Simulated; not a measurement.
Each is relaxed and computed with an electronic-structure code at the LDA level (PAW). Which alone has an imaginary phonon mode on a q-mesh?
A. LaN, P6_3mc (La on 2b, N on 2b)
B. GaN, I4mm (Ga on 2a, N on 2a)
C. AlGaN2, P-4m2 (Al on 1c, Ga on 1a, N on 2g)
D. AlGa3N4, Pm (Pearson symbol mP8)

B, GaN, I4mm (Ga on 2a, N on 2a). GaN: gap 0.14 eV (indirect), lowest mode -319 cm⁻¹; AlGa3N4: gap 2.62 eV (direct), lowest mode 0 cm⁻¹; AlGaN2: gap 3.05 eV (direct), lowest mode 0 cm⁻¹; LaN: gap 0.93 eV (indirect), lowest mode 0 cm⁻¹. Not the usual ambient phase: GaN, I4mm (Ga on 2a, N on 2a). Standing as an ambient phase not checked: AlGa3N4, Pm (Pearson symbol mP8); AlGaN2, P-4m2 (Al on 1c, Ga on 1a, N on 2g); LaN, P6_3mc (La on 2b, N on 2b). Perhaps ordered models of mixed-site phases: AlGa3N4, Pm (Pearson symbol mP8); AlGaN2, P-4m2 (Al on 1c, Ga on 1a, N on 2g). Unstable at this level: GaN, I4mm (Ga on 2a, N on 2a). All cells were relaxed under the symmetry of their starts (and spin orders); stability against distortions was tested by the phonons on each cell's q-mesh. Scalar-relativistic: spin–orbit coupling is off unless named, which matters more the heavier the elements.

Potentials: the later of the program's two PAW sets.
